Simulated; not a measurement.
Given:

BaAg$_{2}$SnSe$_{4}$:
```yaml
crystal:
  lattice:
    - [-3.52939, 3.70626, 4.15965]
    - [3.52939, -3.70626, 4.15965]
    - [3.52939, 3.70626, -4.15965]
  atoms:
    - { symbol: Ba, position: [0.00000, 0.00000, 0.00000] }
    - { symbol: Ag, position: [0.32227, 0.82227, 0.50000] }
    - { symbol: Ag, position: [0.67773, 0.17773, 0.50000] }
    - { symbol: Sn, position: [0.50000, 0.50000, 0.00000] }
    - { symbol: Se, position: [0.52216, 0.52975, 0.40626] }
    - { symbol: Se, position: [0.12349, 0.11591, 0.59374] }
    - { symbol: Se, position: [0.47784, 0.88409, 0.00758] }
    - { symbol: Se, position: [0.87651, 0.47025, 0.99242] }
```

This is the PBEsol-relaxed structure.

### Question
All from DFT-PBEsol with PAW potentials, unless another level is named. Predict the electronic character.

### Answer
no gap, with almost no states at the Fermi level (zero-gap or semimetallic).

### Question
Next, the formation energy from the elements (no fitted shifts)?

### Answer
-68 kJ/mol of atoms.

Space group I222. The workflow started from a Materials Project entry (that database holds measured and hypothetical structures alike); the Crystallography Open Database files this formula in space group No. 23, but the cells were not matched. Its standing as an ambient phase is unchecked. The PBEsol relaxation kept the symmetry of its start; its stability against distortions is not shown here. No spin polarisation was allowed. The references are the lowest solids computed at this level, not always the standard phases. Scalar-relativistic: spin–orbit coupling is off unless named, which matters more the heavier the elements.

Potentials: the later of the program's two PAW sets.
